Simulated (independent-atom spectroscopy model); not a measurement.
## X-ray reflectivity of Ir / TiO₂ / CaF₂ / Cu / Si

Simulated: specular X-ray reflectivity by Parratt recursion with Névot-Croce roughness and Henke factors; no beam divergence or background; θ is the grazing angle of incidence, not 2θ. Photon energy 8047.8 eV; layers from the top.

```
layer  density (g/cm³)  thickness (nm)  roughness of its top (nm)
   Ir            21.29            32.2                       0.41
 TiO₂                4            1.77                       0.52
 CaF₂             3.09            20.2                       0.59
   Cu             8.04            7.28                       0.44
   Si             2.33       substrate                       0.82
```

```tsv
θ (°)	log₁₀ R
0.07	-0.01
0.09	-0.01
0.11	-0.02
0.13	-0.02
0.15	-0.02
0.17	-0.03
0.19	-0.03
0.21	-0.03
0.23	-0.04
0.25	-0.04
0.27	-0.04
0.29	-0.05
0.31	-0.05
0.33	-0.06
0.35	-0.06
0.37	-0.07
0.39	-0.08
0.41	-0.08
0.43	-0.09
0.45	-0.10
0.47	-0.11
0.49	-0.13
0.51	-0.15
0.53	-0.18
0.55	-0.22
0.57	-0.30
0.59	-0.44
0.61	-0.58
0.63	-0.76
0.65	-0.90
0.67	-0.91
0.69	-1.06
0.71	-1.30
0.73	-1.27
0.75	-1.21
0.77	-1.34
0.79	-1.68
0.81	-1.66
0.83	-1.50
0.85	-1.56
```

The reflectivity stays below one half from 0.57° on. Away from its ends the grid shows 2 minima deeper than 0.02 in log₁₀ R, and log₁₀ R is -1.6 at 0.85°. Above the critical angle this step would barely resolve the fastest fringes.
